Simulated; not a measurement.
# Tl2CdInSb4, settings compared

The command:

```bash
dft run input.yaml --threads 1 --pin off --max-ram 2560MiB --backend cpu --events-out ev --progress --plain --runs-dir out
```

input.yaml:

```yaml
crystal:
  lattice:
    - [-4.113706, 4.113706, 3.473278]
    - [4.113706, -4.113706, 3.473278]
    - [4.113706, 4.113706, -3.473278]
  atoms:
    - { symbol: Tl, position: [0.5, 0.0, 0.5] }
    - { symbol: Tl, position: [0.0, 0.5, 0.5] }
    - { symbol: Cd, position: [0.5, 0.5, 0.0] }
    - { symbol: In, position: [0.0, 0.0, 0.0] }
    - { symbol: Sb, position: [0.94972, 0.94972, 0.34988] }
    - { symbol: Sb, position: [0.05028, 0.40016, 0.0] }
    - { symbol: Sb, position: [0.59984, 0.59984, 0.65012] }
    - { symbol: Sb, position: [0.40016, 0.05028, 0.0] }
  symmetry: { tolerance: 0.0003 }
kpoints:
  mp_grid: { grid: [4, 4, 4], shift: [0, 0, 0] }
magnetization:
  spin_polarized: false
scf:
  occupations: { method: methfessel_paxton, width: 0.242 }
hamiltonian:
  pseudopotentials: { kind: paw }
  xc: r2scan
basis:
  ecutwfc: 500
output:
  forces: true
  stress: true
  eigenvalues: true
  write_density: true
  write_potential: true
  elf: true
  volumetric_format: npy
```

Origin of the cell: a known structure type with other elements, at an estimated volume, so it need not be a known compound.

Output of this run (shortened):

```
Pseudopotentials: kind: paw
Pseudopotential: Tl, paw, valence charge 13, recommended cutoff 500 eV (meta_gga), Tl.paw
Pseudopotential: Cd, paw, valence charge 20, recommended cutoff 500 eV (meta_gga), Cd.paw
Pseudopotential: In, paw, valence charge 13, recommended cutoff 500 eV (meta_gga), In.paw
Pseudopotential: Sb, paw, valence charge 15, recommended cutoff 500 eV (meta_gga), Sb.paw
Functional definition: r2SCAN
  exchange = r2scan_x(k0 = k0, k1 = k1, a1 = a1)
  correlation = r2scan_c
Crystal: 8 atoms, lattice volume = 235.107 Å³
Basis set: ecut = 500 eV, 6001 PW (Γ), exchange–correlation on 200×200×200 points (64 copies of the dense FFT grid, shifted against one another)
Bands: 72, of which v1, the nominal top of the filled ones, is band 60 counted from 1 (59 counted from 0)
[… 15 lines left out …]
Initial density: superposition of atomic densities (neutral atoms: chi_scale 0, normalization atom), corrected by the library's trained network
Functional: x = r2scan, c = r2scan; τ floored in thin density (d = 2e-4 eV/Å³)
SCF iter   1: F=—  HF=-62790.496413 eV  Δρ=6.77e-3  dr2=9.35e-2  dr2_τ=3.52e-2
SCF iter   2: F=—  HF=-62790.526580 eV  S|Δr|=    0.00e0  Δρ=3.46e-3  dr2=3.40e-2  dr2_τ=9.95e-4
SCF iter   3: F=—  HF=-62790.523824 eV  S|Δr|=    0.00e0  Δρ=8.67e-4  dr2=5.01e-3  dr2_τ=7.09e-5
SCF iter   4: F=—  HF=-62790.523864 eV  S|Δr|=    0.00e0  Δρ=2.93e-4  dr2=4.18e-4  dr2_τ=4.48e-6
SCF iter   5: F=—  HF=-62790.523859 eV  S|Δr|=    0.00e0  Δρ=6.96e-5  dr2=2.08e-5  dr2_τ=4.45e-7
SCF iter   6: F=—  HF=-62790.523781 eV  S|Δr|=    0.00e0  Δρ=3.67e-5  dr2=4.76e-6  dr2_τ=1.19e-7
SCF iter   7: F=—  HF=-62790.523781 eV  S|Δr|=    0.00e0  Δρ=1.51e-5  dr2=7.17e-7  dr2_τ=2.00e-8
SCF iter   8: F=-62790.523781 eV  HF=-62790.523781 eV  S|Δr|=    0.00e0  Δρ=4.55e-6  dr2=5.26e-8  dr2_τ=1.38e-9
SCF 1 converged in 8 iterations: F = -62790.523781 eV  dr2 = 5.26e-8
SCF converged after 8 iterations
Stability not checked: this state was not tested for a lower state beside it, because cold or Methfessel-Paxton smearing, or corrected tetrahedra, fill the levels in a way that the test cannot read (fill_not_monotonic; […]
Free energy (F): -62790.523781 eV
Harris-Foulkes:  -62790.523781 eV  (|F-HF|=1.01e-8)
Internal energy: -62790.499765 eV  (E = F + TS)
E sigma→0 (E₀):  -62790.517777 eV
Entropy (-TS):   -0.024016 eV (-3.002 meV/atom)
Fermi energy:    9.316056 eV
--- Per-component energies (eV) ---
  E_band       = -1281.985501
  E_kinetic    = 2248.684325
  E_local      = -13602.277907  (includes V_loc(G=0)·N_el)
  E_nonlocal   = 2487.805781
  E_hartree    = 6021.356647
  E_xc         = -1318.110545
  E_vxc        = -1080.520919  (∫ρ·V_xc dr)
  E_paw        = -47078.721168  (= ΣΔE_a)
  E_vpaw       = -3455.555500  (= ΣTr[D̂ρ^β])
  E_aug_tail   = 0.000046  (compensation charges beyond the density's cutoff)
  E_vtau       = 77.174868  (kinetic-family band-sum trace: ∫τ·v_τ [+ j·A + Jᵃ·Aᵃ] dr)
  E_ewald      = -11553.741388
  E_core_change = 4.504445  (= ΣΔE_core)
  E_smearing   = -0.024016  (= −TS)
  Σ components = -62790.523781   (vs F -62790.523781, Δ=0.00e0)
[… 4 lines left out …]
  atom   4  In    -0.000000    -0.000000     0.000000
  atom   5  Sb     1.631079     1.631079    -1.169767
  atom   6  Sb     1.631079    -1.631079     1.169767
  atom   7  Sb    -1.631079    -1.631079    -1.169767
  atom   8  Sb    -1.631079     1.631079     1.169767
  max |Σ_I F_I| component: 2.22e-16 eV/Å
--- Stress (GPa, compression-positive) ---
        4.724790       0.000000      -0.000000
        0.000000       4.724790      -0.000000
       -0.000000       0.000000       9.499147
  P = ⅓ Tr σ = 6.3162 GPa (63.162 kbar)
```

The same input was run again with these changes:

1. `basis.ecutwfc` 500 → "450 eV"; `scf.n_extra_bands` default → 2
2. `basis.ecutrho_ratio` default → 8; `basis.ecutwfc` 500 → "44.1 Ry"
3. `hamiltonian.xc` r2scan → revpbe; `basis.ecutwfc` 500 → "29.4 Ry"
4. `kpoints.mp_grid.grid` [4, 4, 4] → [1, 1, 1]; `scf.max_iter` default → 80

```tsv
run	end	SCF iterations	P (GPa)	max force component (eV/Å)	moment (μB)	ΔE(σ→0) (meV/atom)
base	converged	8	6.32	1.631	–	0
1	converged	8	6.32	1.631	–	0.90
2	converged	8	6.32	1.631	–	-0.47
3	converged	8	8.29	1.830	–	–
4	converged	8	-0.04	3.699	–	-1032.70
```

Energies are compared only where functional, datasets, charge and starting cell are the same.

Not properties of the system: run 4 (one k-point for a small cell).

Caveats of the base run: no moments, though an odd count or open d shells may carry them; no spin-orbit coupling, though heavy elements are present; wide smearing.

Run 1: the cutoff lies below the datasets' advice.
Run 3: forces of this functional can be a tenth off on datasets made under PBE; the cutoff lies below the datasets' advice.
Run 4: the k mesh is coarse if the cell is a metal.

Time of the base run: 62 s on 1 thread of Arm Neoverse V1, on a shared host, peak memory 1 GiB, from the program's own first density.
